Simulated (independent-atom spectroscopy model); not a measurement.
**Electron backscattering and penetration of BaZn₂Sb₂**

Material: BaZn₂Sb₂, density 6.059 g/cm³ (from a DFT-relaxed cell). Monte Carlo simulation with 6000 electron tracks, free-atom Dirac elastic cross sections and the Joy-Luo stopping power; no straggling, secondaries or channelling.

Beam tilt 0° from the normal.

```tsv
beam (keV)	backscatter coefficient	mean exit energy / beam energy	depth holding 99 % of tracks (nm)	median deposition depth (nm)	radius holding 90 % of exits (nm)
5	0.38	0.73	180	53	91
7	0.37	0.73	300	90	160
10	0.38	0.73	510	150	280
```

Run: 0.61 s of CPU time on 1 thread of Intel(R) Xeon(R) Processor @ 2.60GHz (shared host), peak memory 0.87 GiB.
